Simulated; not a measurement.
The relaxed structure here is a generated cell of Mg: the first start was made by placing the elements on the sites of a structure type, and the end was not matched to a known phase here, so it may be hypothetical. Known forms of Mg include space group No. 194.

One stationary structure of Mg. All values below come from r2SCAN (plane waves to 500 eV, PAW, scalar-relativistic).

```
CELL_PARAMETERS angstrom
     -1.59066     1.59066     2.24899
      1.59066    -1.59066     2.24899
      1.59066     1.59066    -2.24899
ATOMIC_POSITIONS crystal
  Mg 0.00000 0.00000 0.00000
```

Task: Find the space group and the Wyckoff positions (tolerance 0.01 Å).

Result: Space group Fm-3m (No. 225); a = b = c = 4.499 Å, α = β = γ = 90.00°

| atom | site | symmetry | x | y | z |
|---|---|---|---|---|---|
| Mg | 4a | m-3m | 0.0000 | 0.0000 | 0.0000 |

This is the fcc (Cu type).

Task: Give the shortest distances between elements (the closest pairs, up to four, under 3.6 Å).

Result: Mg–Mg 3.18 Å.

| Item | Result |
|---|---|
| Volume per atom | 22.76 Å³ |
| Density | 1.77 g/cm³ |
| Band gap | zero (metallic) |
| Density of states at the Fermi level | about 0.48 states/eV/atom (0.05 eV Fermi–Dirac broadening, 20×20×20 k-mesh) |

No spin polarisation in the result.

The run could not lose the symmetry of its start, so the end can be a saddle point.

It was reached from a disturbed copy of a P6/mmm (No. 191) cell (AFLOW prototype A_hP1_191_a (A_f, as in Sn)), against which it lies -0.26 eV/atom.
